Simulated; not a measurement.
## Relaxing YRh5

These are results of DFT r2SCAN, scalar-relativistic, plane waves, PAW, not measurements. Run with 500 eV cutoff, 12×12×8 k-mesh, Gaussian smearing of 0.10 eV, no spin polarisation.

What was changed: biaxial strain in the a-b plane, c and atoms relaxed: +1.0 %.

Command:

```bash
dft run input.yaml --threads 1 --pin off --max-ram 2560MiB --backend cpu --events-out ev --progress --plain --runs-dir out
```

Input:

```yaml
crystal:
  lattice:
    - [5.2339290804, 0.0, 0.0]
    - [-2.6169645402, 4.5327155453, 0.0]
    - [0.0, 0.0, 4.2653000406]
  atoms:
    - { symbol: "Y", position: [0.0, 0.0, 0.0] }
    - { symbol: Rh, position: [0.3333333333, 0.6666666667, 0.0] }
    - { symbol: Rh, position: [0.6666666667, 0.3333333333, 0.0] }
    - { symbol: Rh, position: [0.5, 0.0, 0.5] }
    - { symbol: Rh, position: [0.5, 0.5, 0.5] }
    - { symbol: Rh, position: [0.0, 0.5, 0.5] }
basis:
  ecutwfc: 500
kpoints:
  mp_grid: { grid: [12, 12, 8] }
hamiltonian:
  xc: r2scan
scf:
  occupations: { method: gaussian, width: 0.1 }
output:
  forces: true
  stress: true
  eigenvalues: true
relax:
  adjacent_minimum: "off"
  f_tol: 0.008
  max_steps: 40
  cell: { stress_tol: 0.015, fix: [a, b, gamma] }
```

F is the free energy. Steps run on the plane waves of an earlier cell, but the last one, and at times one on the way, on a freshly chosen basis, so a repeated geometry can differ a little in energy. The held parts of the cell keep their stress, so P needn't end at zero.

Steps:

| step | F − F(1) (eV) | largest force component (eV/Å) | V (Å³/atom) | P (GPa) |
| --- | --- | --- | --- | --- |
| 1 | 0.0000 | 0.000 | 16.865 | -2.34 |
| 2 | 0.0000 | 0.000 | 16.855 | -2.22 |
| 3 | 0.0000 | 0.000 | 16.859 | -2.26 |
| 4 | 0.0000 | 0.000 | 16.859 | -2.26 |

Relaxed structure:

```cif
data_structure
_symmetry_space_group_name_H-M 'P 1'
_symmetry_Int_Tables_number 1
_cell_length_a 5.2339
_cell_length_b 5.2339
_cell_length_c 4.2637
_cell_angle_alpha 90.000
_cell_angle_beta 90.000
_cell_angle_gamma 120.000
_cell_volume 101.15
loop_
_atom_site_label
_atom_site_type_symbol
_atom_site_fract_x
_atom_site_fract_y
_atom_site_fract_z
_atom_site_occupancy
Y1 Y 0.00000 0.00000 0.00000 1
Rh1 Rh 0.33333 0.66667 0.00000 1
Rh2 Rh 0.66667 0.33333 0.00000 1
Rh3 Rh 0.50000 0.00000 0.50000 1
Rh4 Rh 0.50000 0.50000 0.50000 1
Rh5 Rh 0.00000 0.50000 0.50000 1
```

It takes space group P6/mmm (No. 191, hexagonal). The conventional cell has a = 5.234 Å, b = 5.234 Å, c = 4.264 Å, α = 90.00°, β = 90.00°, γ = 120.00°. Y (site symmetry 6/mmm) is surrounded by 18 Rh at 3.02 to 3.38 Å. Rh (site symmetry -6m2) is surrounded by 6 Rh at 2.61 Å. Rh (site symmetry mmm) is surrounded by 8 Rh at 2.61 to 2.62 Å.

The run converged. It took 3.6 min on 1 thread of Arm Neoverse V2, with other jobs on the host, peak memory 0.91 GiB.